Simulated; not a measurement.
According to PBE in a plane-wave PAW code, InPt$_{3}$C in the anti-perovskite structure (Pm-3m) relaxes to a = 4.250 Å. In has 12 nearest neighbours from 3.01 Å (cuboctahedral); C has 6 nearest neighbours from 2.13 Å (octahedral). Against the elements it lies at 0.25 eV/atom, with no fitted shifts.

Electronic character: metallic (no gap). Gap from PBE with spin–orbit coupling: none (metallic).

An equation-of-state fit gives a bulk modulus of 194 GPa.

The start of the workflow was typed in or built on a structure type; neither database checked (COD, Materials Project) lists it. Whether it is the stable phase at ambient conditions was not checked. The cell was relaxed with PBE under the symmetry of its start; its stability against distortions is not shown here. No spin polarisation was allowed. Its formation energy is positive at this level, so the cell may be metastable or incomplete. The references are the lowest solids computed at this level, not always the standard phases. Spin–orbit coupling is left out wherever it is not named.

Potentials: the earlier of the program's two PAW sets.
